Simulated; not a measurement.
LaTaO4:
```
CELL_PARAMETERS angstrom
      1.97625    -7.35621     0.00000
      1.97625     7.35621     0.00000
      0.00000     0.00000     5.64862
ATOMIC_POSITIONS crystal
  La 0.82871 0.17129 0.16925
  La 0.17129 0.82871 0.66925
  Ta 0.58516 0.41484 0.21644
  Ta 0.41484 0.58516 0.71644
  O  0.91342 0.08658 0.74928
  O  0.08658 0.91342 0.24928
  O  0.46934 0.53066 0.05912
  O  0.53066 0.46934 0.55912
  O  0.69897 0.30103 0.42297
  O  0.30103 0.69897 0.92297
  O  0.66326 0.33674 0.94956
  O  0.33674 0.66326 0.44956
```

Relaxed with r²SCAN. Special points in fractions of this cell's reciprocal vectors: Γ (0.000, 0.000, 0.000); Y (-0.500, 0.500, 0.000); C0 (-0.268, 0.732, 0.000); Σ0 (0.268, 0.268, 0.000); Z (0.000, 0.000, 0.500); A0 (0.268, 0.268, 0.500); E0 (-0.268, 0.732, 0.500); T (-0.500, 0.500, 0.500); S (0.000, 0.500, 0.000); R (0.000, 0.500, 0.500).

Q: List the band energies nearest the valence-band maximum at these points for the unnamed program at the r²SCAN level (PAW).

A: In eV from the valence-band maximum; about four levels below and three above (degenerate sets whole), none deeper than 8.9 eV; points with the same levels are listed once.

```tsv
k	below	above
Γ	-0.74 -0.58 -0.41 -0.09	3.89 4.14 4.93
Y	-0.79 -0.60 -0.41 -0.25	4.11 4.27 4.77
C0	-0.46 -0.36 -0.30 -0.05	5.04 5.14 5.42
Z	-0.78 -0.78 -0.24 -0.24	4.13 4.13 4.99 4.99
A0	-0.39 -0.39 -0.04 -0.04	5.37 5.37 5.52 5.52
T	-0.64 -0.64 -0.45 -0.45	3.97 3.97 5.12 5.12
S	-0.56 -0.38 -0.24 -0.03	5.07 5.13 5.40
R	-0.34 -0.34 -0.04 -0.04	5.37 5.37 5.50 5.50
```

Space group Cmc2_1. The workflow started from a Materials Project entry (that database holds measured and hypothetical structures alike); the Crystallography Open Database files this formula in space group No. 36, but the cells were not matched. Its standing as an ambient phase is unchecked. The r²SCAN relaxation kept the symmetry of its start; its stability against distortions is not shown here. No spin polarisation was allowed. Spin–orbit coupling is left out wherever it is not named.

Potentials: the later of the program's two PAW sets.
